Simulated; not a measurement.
# Stress against strain in LaTe

```
CELL_PARAMETERS angstrom
0.00000 3.21100 3.21100
3.21100 0.00000 3.21100
3.21100 3.21100 0.00000
ATOMIC_POSITIONS crystal
La 0.00000 0.00000 0.00000
Te 0.50000 0.50000 0.50000
```

Atom numbers follow the list: La1, Te2.

The cell is COD entry 1537884, as deposited and not checked against the literature; nothing was relaxed.

Spin–orbit coupling is left out, though it moves levels of the heavy atoms by tenths of an eV or more.

These are results of DFT, LDA, all-electron LAPW, scalar-relativistic, not measurements.

Sampling and basis: a Γ-centred 10×10×10 k mesh, Fermi–Dirac smearing of 0.08 eV, basis error target 1 meV/atom, no spin polarisation.

The strain is applied along the Cartesian axes of the cell as listed (the other components stay zero). Fractional coordinates are held (clamped ions).

σ is the change of stress from the unstrained cell, whose pressure is -2.14 GPa (positive in compression); in σ tension is positive, so slopes are stress–strain coefficients at that pressure. In a metal the k mesh adds noise.

Only quantities that a quadratic follows smoothly over the whole series are listed; rougher ones are left out.

```csv
εxx = εyy,σzz (GPa),σxx (GPa)
-0.0200,-0.46,-3.58
0.0000,0.00,0.00
0.0100,0.22,1.45
0.0200,0.43,2.70
```

(1) Fit the series and read off the stiffness at zero strain.

(2) One run, at εxx = εyy = -0.0100, is withheld. Predict its row.

## Answers

(1) Least-squares fits y = p0 + p1 x + p2 x² to the rows give σzz (GPa): p1 = 22.3, p2 = -39; σxx (GPa): p1 = 157, p2 = -1100. So 2 C12 = 22 GPa and C11 + C12 = 157 GPa.

(2) The fits give -0.23, -1.68; the run gave -0.23, -1.67.

Timing: 5 timed runs behind this (inputs of 2 atoms) took 26 to 40 s of wall time each (median 35 s), on one thread of Arm Neoverse V1. Launch command: `dft run input.yaml --threads 1 --pin off --max-ram 3072MiB --backend cpu --events-out ev --progress --plain --runs-dir out`. The hosts were shared with other jobs. The program was a development build.
